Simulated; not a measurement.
With PBE (plane waves, PAW), SnO in the orthorhombic phase (Pmmn; Sn on 2b, O on 2a) relaxes to a = 3.863 Å, b = 3.874 Å, c = 5.073 Å. O has 4 nearest neighbours from 2.25 Å (tetrahedral). Against the elements it lies at -1.25 eV/atom, with no fitted shifts.

It is gapped at this level: 0.50 eV (indirect). The hole mass is 0.60, 4.0, 19 mₑ (principal values). It is taken at a valence-band maximum slightly off Γ and only 3 meV above it, so the two large, in-plane values hold only very close to that point.

An equation-of-state fit gives a bulk modulus of 18.4 GPa.

The cell lies within 0.08 Å of space group P4/nmm, so the lower symmetry may be a remainder of the relaxation. Symmetry was held in the PBE relaxation. A crystal of weakly bound layers computed without a dispersion correction: the cell and the soft elastic constants depend strongly on that. The references are the lowest solids computed at this level, not always the standard phases (solids in place of the gases). Scalar-relativistic: spin–orbit coupling is off unless named, which matters more the heavier the elements.

Potentials: the later of the program's two PAW sets.
